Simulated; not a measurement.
CsHgCl3 (cubic perovskite)

```yaml
crystal:
  lattice:
    - [5.39739, 0.00000, 0.00000]
    - [0.00000, 5.39739, 0.00000]
    - [0.00000, 0.00000, 5.39739]
  atoms:
    - { symbol: Cs, position: [0.00000, 0.00000, 0.00000] }
    - { symbol: Hg, position: [0.50000, 0.50000, 0.50000] }
    - { symbol: Cl, position: [0.00000, 0.50000, 0.50000] }
    - { symbol: Cl, position: [0.50000, 0.00000, 0.50000] }
    - { symbol: Cl, position: [0.50000, 0.50000, 0.00000] }
```

The slice is a {100} plane (indices of the conventional cell) through the point (0.500, 0.000, 0.500) (fractional), spanned by u = [100] and v = [010] in vectors of this cell: u (5.40 Å) and v (5.40 Å, at 90° to u). It covers one period; positions are fractions (u, v).

Calculation: PBE (plane waves to 420 eV, PAW, scalar-relativistic). k mesh 9×9×9. These are valence fields of a PAW run, semicore shells included where kept as valence: close to a nucleus they are smooth pseudo fields. CsHgCl3 was relaxed with its symmetry unable to fall. Spin-orbit coupling is left out, though Hg is heavy.

Three fields on this plane, each scaled to ten steps between its own extremes (0 low, 9 high; the total valence density on a logarithmic scale, the potential cut 8 eV below its top; x marks points blanked near nuclei; v = 0 in the bottom row):

Map A
```
|xxxxxx86532100000123568xxxxx|
|xxxxx9765321100011235679xxxx|
|xxxxx8764321111111234678xxxx|
|xxxx876543222222222345678xxx|
|xx9876543333333333333456789x|
|8887765443445555544344567788|
|8887655444566666665444556788|
|9987765555677888776555567789|
|xx99876566789xxx98766567899x|
|xxxx9876778xxxxxxx8776789xxx|
|xxxxx97778xxxxxxxxx87779xxxx|
|xxxxx98889xxxxxxxxx98889xxxx|
|xxxxxx988xxxxxxxxxxx889xxxxx|
|xxxxxx988xxxxxxxxxxx889xxxxx|
|xxxxxx988xxxxxxxxxxx889xxxxx|
|xxxxx98889xxxxxxxxx98889xxxx|
|xxxxx97778xxxxxxxxx87779xxxx|
|xxxx9876778xxxxxxx8776789xxx|
|xx99876566789xxx98766567899x|
|9987765555677888776555567789|
|8887655444566666665444556788|
|8887765443445555544344567788|
|xx9876543333333333333456789x|
|xxxx876543222222222345678xxx|
|xxxxx8764321111111234678xxxx|
|xxxxx9765321100011235679xxxx|
|xxxxxx86532100000123568xxxxx|
|xxxxxx86532100000123568xxxxx|
```

Map B
```
|xxxxxx98520000000002589xxxxx|
|xxxxx9974100000000014799xxxx|
|xxxxx9752000000000002579xxxx|
|xxxx875200000000000002578xxx|
|xx8764210000122210000124678x|
|5544321000024555420000123445|
|2221110001257888752100011122|
|2221110012579999975210011122|
|xx32211124799xxx99742111223x|
|xxxx3211368xxxxxxx8631123xxx|
|xxxxx21147xxxxxxxxx74112xxxx|
|xxxxx32248xxxxxxxxx84223xxxx|
|xxxxxx225xxxxxxxxxxx522xxxxx|
|xxxxxx225xxxxxxxxxxx522xxxxx|
|xxxxxx225xxxxxxxxxxx522xxxxx|
|xxxxx32248xxxxxxxxx84223xxxx|
|xxxxx21147xxxxxxxxx74112xxxx|
|xxxx3211368xxxxxxx8631123xxx|
|xx32211124799xxx99742111223x|
|2221110012579999975210011122|
|2221110001257888752100011122|
|5544321000024555420000123445|
|xx8764210000122210000124678x|
|xxxx875200000000000002578xxx|
|xxxxx9752000000000002579xxxx|
|xxxxx9974100000000014799xxxx|
|xxxxxx98520000000002589xxxxx|
|xxxxxx98520000000002589xxxxx|
```

Map C
```
|xxxxxx79999999999999997xxxxx|
|xxxxx3799999999999999973xxxx|
|xxxxx5899999999999999985xxxx|
|xxxx478999999999999999874xxx|
|xx2468999999999999999998642x|
|3456789999999999999999987654|
|3345678999999999999999876543|
|0013567899887767788998765310|
|xx00246788753xxx35788764200x|
|xxxx0256764xxxxxxx4676520xxx|
|xxxxx03564xxxxxxxxx46530xxxx|
|xxxxx01452xxxxxxxxx25410xxxx|
|xxxxxx034xxxxxxxxxxx430xxxxx|
|xxxxxx033xxxxxxxxxxx330xxxxx|
|xxxxxx034xxxxxxxxxxx430xxxxx|
|xxxxx01452xxxxxxxxx25410xxxx|
|xxxxx03564xxxxxxxxx46530xxxx|
|xxxx0256764xxxxxxx4676520xxx|
|xx00246788753xxx35788764200x|
|0013567899887767788998765310|
|3345678999999999999999876543|
|3456789999999999999999987654|
|xx2468999999999999999998642x|
|xxxx478999999999999999874xxx|
|xxxxx5899999999999999985xxxx|
|xxxxx3799999999999999973xxxx|
|xxxxxx79999999999999997xxxxx|
|xxxxxx69999999999999996xxxxx|
```

**Question.** Assign the maps to these fields: electron localisation function (ELF); valence electron density; electrostatic potential energy of an electron, from the cell's mean.

**Answer.** A is the valence electron density; B is the electron localisation function (ELF); C is the electrostatic potential energy of an electron, from the cell's mean.
